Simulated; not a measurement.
TaP (space group I4_1md)

```xyz
4
Lattice="-1.6550 1.6550 5.6362 1.6550 -1.6550 5.6362 1.6550 1.6550 -5.6362" Properties=species:S:1:pos:R:3 pbc="T T T"
Ta     0.0000     1.6550     5.6290
Ta     0.0000     0.0000     2.8108
P      1.6550     0.0000     4.6967
P      0.0000     0.0000     7.5148
```

Equation-of-state scan: isotropic scaling of the cell above, V₀ being its volume. The atoms relax within the cell's symmetry.

Method: PBEsol (plane waves to 420 eV, PAW, scalar-relativistic). k mesh 20×20×20 (Γ-centred), Fermi-Dirac smearing 0.05 eV. The energy includes the smearing's −TS. Stress and pressure are positive under compression. With the shape held, the modulus is that of even scaling; a crystal free to change shape is softer. At this level the bands of TaP touch or barely overlap. Spin-orbit coupling is left out, though Ta is heavy. TaP is run without spin polarisation. TaP was relaxed with its symmetry unable to fall. This structure of TaP comes from the Materials Project and wasn't matched to a measured cell, so whether it has been observed is unchecked. The zero of ΔE is the relaxed starting cell. The last digit holds for this mesh only.

```csv
V (Å³/atom),ΔE (meV/atom)
14.511,42.7
14.743,withheld
14.974,10.1
15.206,2.5
15.438,0.0
15.669,2.3
15.901,9.1
16.132,20.0
16.364,34.7
```

Problem. Fit a third-order Birch-Murnaghan form (E₀, V₀, B₀, B₀′ free) to the given rows and predict ΔE at V = 14.743.

Solution. Least squares on the 8 given rows: ΔE = E₀ + (9V₀B₀/16)·y²·[2 + (B₀′ − 4)y], y = (V₀/V)^(2/3) − 1, with V₀ = 15.438 Å³/atom, B₀ = 221.2 GPa (160.2 GPa = 1 eV/Å³; the term in eV is multiplied by 1000), B₀′ = 4.13, E₀ = -0.01 meV/atom; root-mean-square residual 0.02 meV/atom. At 14.743 the fit gives 23.4 meV/atom; the calculation gives 23.4 meV/atom, the same to the digits shown. For the pressure the fit gives 11.2 GPa against the computed 11.2 GPa.

(Under strain, the slope of the energy per volume gives the stress and its curvature an elastic modulus.)
